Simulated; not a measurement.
SiRu₂ in space group P4/nmm (No. 129; Ru on 2a, Ru on 2c, Si on 2c) at seven volumes, the unnamed program at the PBEsol level (PAW), shape and atoms relaxed at each. One row is withheld.

```
V (Å³/atom)  P (GPa)
-----------  -------
12.360         30.15
12.767         18.36
13.175             ?
13.582          0.00
13.990         -7.08
14.397        -13.02
14.805        -17.96
```

Question: Fit the shown pressures and predict the withheld one.

Answer: P = (3/2)B₀(x^(7/2) − x^(5/2))[1 + (3/4)(B′ − 4)(x − 1)] with x = (V₀/V)^(2/3). Least squares on the six rows gives V₀ = 13.582 Å³/atom, B₀ = 256 GPa, B′ = 4.74. At V = 13.175, x = 1.0205 and P = 8.37 GPa. The run itself gave 8.40 GPa.

A made-up cell: these elements were put on the sites of a structure type; neither database checked (COD, Materials Project) lists it. Whether it is the stable phase at ambient conditions was not checked. The cell was relaxed with PBEsol under the symmetry of its start; of distortions, only those at the zone centre were tested. The run is not spin-polarised.

Potentials: the earlier of the program's two PAW sets. The files were generated under PBE; for other functionals the program regenerates the frozen cores, and for LDA and PBEsol the local potential too.
